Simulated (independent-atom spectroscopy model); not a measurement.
# X-ray reflectivity of SrTiO₃ / Si

Model calculation of the specular X-ray reflectivity by Parratt recursion with Névot-Croce roughness and Henke factors; no beam divergence or background; θ is the grazing angle of incidence, not 2θ. Photon energy 6930.3 eV; layers from the top.

| layer | density (g/cm³) | thickness (nm) | roughness of its top (nm) |
| --- | --- | --- | --- |
| SrTiO₃ | 4.51 | 27.1 | 0.7 |
| Si | 2.33 | substrate | 0.56 |

| θ (°) | log₁₀ R |
| --- | --- |
| 0.09 | -0.01 |
| 0.13 | -0.02 |
| 0.17 | -0.03 |
| 0.21 | -0.04 |
| 0.25 | -0.06 |
| 0.29 | -0.09 |
| 0.33 | -0.18 |
| 0.37 | -0.69 |
| 0.41 | -1.16 |
| 0.45 | -1.13 |
| 0.49 | -1.76 |
| 0.53 | -2.01 |
| 0.57 | -1.74 |
| 0.61 | -1.95 |
| 0.65 | -2.62 |
| 0.69 | -2.57 |
| 0.73 | -2.30 |
| 0.77 | -2.46 |
| 0.81 | -3.04 |
| 0.85 | -3.21 |
| 0.89 | -2.81 |
| 0.93 | -2.84 |
| 0.97 | -3.25 |
| 1.01 | -3.85 |
| 1.05 | -3.37 |
| 1.09 | -3.21 |
| 1.13 | -3.43 |
| 1.17 | -4.09 |
| 1.21 | -4.05 |
| 1.25 | -3.64 |
| 1.29 | -3.66 |
| 1.33 | -4.07 |
| 1.37 | -4.78 |
| 1.41 | -4.21 |
| 1.45 | -3.98 |
| 1.49 | -4.16 |
| 1.53 | -4.80 |
| 1.57 | -5.01 |
| 1.61 | -4.44 |
| 1.65 | -4.37 |
| 1.69 | -4.71 |
| 1.73 | -5.64 |
| 1.77 | -5.11 |
| 1.81 | -4.74 |
| 1.85 | -4.81 |
| 1.89 | -5.34 |
| 1.93 | -6.20 |
| 1.97 | -5.29 |
| 2.01 | -5.09 |
| 2.05 | -5.30 |
| 2.09 | -6.12 |
| 2.13 | -6.20 |
| 2.17 | -5.54 |
| 2.21 | -5.48 |
| 2.25 | -5.85 |
| 2.29 | -7.27 |
| 2.33 | -6.26 |
| 2.37 | -5.84 |
| 2.41 | -5.92 |
| 2.45 | -6.48 |

The reflectivity stays below one half from 0.37° on. Away from its ends the grid shows 12 minima deeper than 0.02 in log₁₀ R, and log₁₀ R is -6.5 at 2.45°.
